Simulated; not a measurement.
Ti:
```xyz
3
Lattice="4.4951 0.0000 0.0000 -2.2475 3.8929 0.0000 0.0000 0.0000 2.7856" Properties=species:S:1:pos:R:3 pbc="T T T"
Ti     0.0000     0.0000     0.0000
Ti     0.0000     2.5952     1.3928
Ti     2.2475     1.2976     1.3928
```

Relaxed with PBE+D3(BJ). Special points in fractions of this cell's reciprocal vectors: Γ (0.000, 0.000, 0.000); M (0.500, 0.000, 0.000); K (0.333, 0.333, 0.000); A (0.000, 0.000, 0.500); L (0.500, 0.000, 0.500); H (0.333, 0.333, 0.500).

Task: List the band energies nearest the Fermi level at these points for PBE+D3(BJ) in a plane-wave PAW code.

Result: In eV from the Fermi level; about four levels below and three above (degenerate sets whole), none deeper than 8.9 eV; points with the same levels are listed once.

```tsv
k	below	above
Γ	-0.72 -0.72 -0.63 -0.63 0.00	0.72 1.36 1.36
M	-2.75 -0.46 -0.44 -0.39	0.04 0.57 1.06
K	-3.17 -3.17 -0.33 -0.33 -0.07	0.10 0.44 0.44
A	-2.20 -1.75 -1.75 -1.73	1.10 1.10 1.33 1.33
L	-1.83 -1.27 -0.70 -0.69	0.35 0.85 1.07
H	-1.48 -1.48 -1.17 -1.17 -1.03	0.68 0.68 0.82 0.82
```

Space group P6/mmm. This is a known high-pressure phase of the composition, computed here at zero pressure and temperature. Symmetry was held in the PBE+D3(BJ) relaxation; its stability against distortions is not shown here. The run is not spin-polarised. The pairwise dispersion correction was not fitted to metals.

Potentials: the later of the program's two PAW sets.
